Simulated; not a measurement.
### Question
Name crystals whose computed values (the unnamed program at the r²SCAN level (PAW)) fall in these windows: HSE06 gap (eV) 3.0 to 3.7; electron conductivity mass (mₑ) 0.18 to 0.23.

### Answer


```tsv
crystal	HSE06 gap (eV)	electron conductivity mass (mₑ)
ZnS, P6_3mc (Pearson symbol hP32)	3.39	0.19
GaN, wurtzite	3.20	0.18
AlGa3N4, P-43m (Al on 1a, Ga on 3c, N on 4e)	3.63	0.22
ZnInGaO4, R3m (Pearson symbol hR7)	3.01	0.22
GaN, P4_2/mnm (Ga on 4g, N on 4f)	3.19	0.19
```
Others may fit too.

Typed or built starts, not in the databases checked: GaN, P4_2/mnm (Ga on 4g, N on 4f). Not the usual ambient phase: ZnS, P6_3mc (Pearson symbol hP32); GaN, P4_2/mnm (Ga on 4g, N on 4f). Standing as an ambient phase not checked: AlGa3N4, P-43m (Al on 1a, Ga on 3c, N on 4e). Ordered model of a phase in which Ga and Zn share sites: ZnInGaO4, R3m (Pearson symbol hR7). Perhaps ordered models of mixed-site phases: AlGa3N4, P-43m (Al on 1a, Ga on 3c, N on 4e). All cells were relaxed under the symmetry of their starts (and spin orders); stability against distortions was not tested throughout. Spin–orbit coupling is left out wherever it is not named.

Potentials: the later of the program's two PAW sets.
